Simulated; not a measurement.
W2CO2:
```
CELL_PARAMETERS angstrom
      3.10972     0.00000     0.00000
     -1.55486     2.69310     0.00000
      0.00000     0.00000    35.00000
ATOMIC_POSITIONS crystal
  O  0.33333 0.66667 0.43592
  W  0.66667 0.33333 0.46839
  C  0.00000 0.00000 0.50000
  W  0.33333 0.66667 0.53161
  O  0.66667 0.33333 0.56408
```
Free-standing layer in the xy plane with vacuum along z and no interaction between images.

Relaxed with PBE. Special points in fractions of this cell's reciprocal vectors: Γ (0.000, 0.000, 0.000); M (0.500, 0.000, 0.000); K (0.333, 0.333, 0.000).

Question: List the band energies nearest the Fermi level at these points for DFT-PBE with spin–orbit coupling with PAW potentials.

Answer: In eV from the Fermi level; about four levels below and three above (degenerate sets whole), none deeper than 8.9 eV; points with the same levels are listed once.

```
k                    below                above
-  -----------------------  -------------------
Γ  -2.53 -2.53 -0.74 -0.74  0.61 0.61 0.72 0.72
M  -3.26 -3.26 -2.71 -2.71  0.47 0.47 0.66 0.66
K  -0.57 -0.57 -0.57 -0.57  1.65 1.65 2.07 2.07
```

Space group P-3m1 (M2XT2 MXene (fcc sites)-type). The layer was typed in or built on a layer type; whether it exists free-standing was not checked. The cell was relaxed with PBE under the symmetry of its start; whether a distortion lowers the energy is not shown. No spin polarisation was allowed. No Hubbard U is applied.

Potentials: the later of the program's two PAW sets.
